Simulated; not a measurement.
The relaxed structure here is a generated cell of Zr: the first start was made by placing the elements on the sites of a structure type, and the end was not matched to a known phase here, so it may be hypothetical. Known forms of Zr include space group No. 194.

One stationary structure of Zr. Level of theory: PBE (plane waves to 420 eV, PAW, scalar-relativistic).

```xyz
3
Lattice="1.6121 0.9307 7.7990 -1.6121 0.9307 7.7990 0.0000 -1.8615 7.7990" Properties=species:S:1:pos:R:3 pbc="T T T"
Zr     0.0000     0.0000     0.0000
Zr     0.0000     0.0000     5.2136
Zr     0.0000     0.0000    18.1835
```

Determine the symmetry and give the standard cell with its independent sites.

Space group R-3m, hexagonal axes (No. 166); a = 3.2242 Å, b = 3.2242 Å, c = 23.3971 Å, α = 90.00°, β = 90.00°, γ = 120.00°

```json
[
 {"atom": "Zr", "site": "3a", "symmetry": "-3m", "x": "0.0000", "y": "0.0000", "z": "0.0000"},
 {"atom": "Zr", "site": "6c", "symmetry": "3m", "x": "0.0000", "y": "0.0000", "z": "0.2228"}
]
```

This is the AFLOW prototype A_hR3_166_ac (C19, as in Sm).

Give the shortest distances between elements (the closest pairs, up to four, under 3.6 Å).

Zr–Zr 3.19 Å.

The volume per atom is 23.40 Å³, the density comes out as 6.47 g/cm³ and the band gap is zero (metallic). The density of states at the Fermi level comes out as about 1.2 states/eV/atom (0.05 eV Fermi–Dirac broadening, 17×17×17 k-mesh).

No spin polarisation in the result.

The run could not lose the symmetry of its start; a randomly shaken copy of 6 atoms returns to this structure.
